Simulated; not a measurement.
## How far is this ZnInO from the hull?

The calculation used DFT PBE, scalar-relativistic, plane waves, PAW. Settings: cutoff 420 eV, Γ-centred meshes spaced at most about 0.3 Å⁻¹, and about 0.25 Å⁻¹ or finer for metals (2π included), Gaussian smearing. No spin polarisation.

The zero of energy is the elements' standard structures at the same level (O₂ as a molecule); no fitted shifts are applied.

These are static total energies at zero pressure.

The competitors are the elements and 11 reference phases of this chemical system (from databases or known types, among them In2O, In2O3, InO, InO2, Zn3In, Zn3In2O6, Zn5O12, ZnIn2O4), relaxed at the same level; other known phases may be missing.

The candidate was reached from: CsAuSe type (Cmcm).

```
Zn In O
1.0
     3.14069   -2.90993    0.00000
     3.14069    2.90993    0.00000
     0.00000    0.00000    6.18926
Zn In O
2 2 2
Cartesian
  3.1407 1.6143 1.5473
  3.1407 -1.6143 4.6419
  3.1407 -1.1801 1.5473
  3.1407 1.1801 4.6419
  0.0000 0.0000 0.0000
  0.0000 0.0000 3.0946
```

Problem. Where does it stand against these competitors?

Solution. Not stable. Its formation energy is -0.470 eV/atom. The lowest competing mixture at this composition is this:

```tsv
phase	space group	source	share of atoms	ΔE_f (eV/atom)
In	-	element	0.3333	-0.0017
ZnO	P6_3mc (No. 186)	COD	0.6667	-1.424
```

The lowest database cell of In (-0.0017) lies slightly below the reference, hence the non-zero entry.

The mixture lies at -0.950 eV/atom, and the candidate lies 0.48 eV/atom above it. The candidate matches no cell in the subsets of the Crystallography Open Database and the Materials Project at hand. The margin is far too high for a likely synthesis.
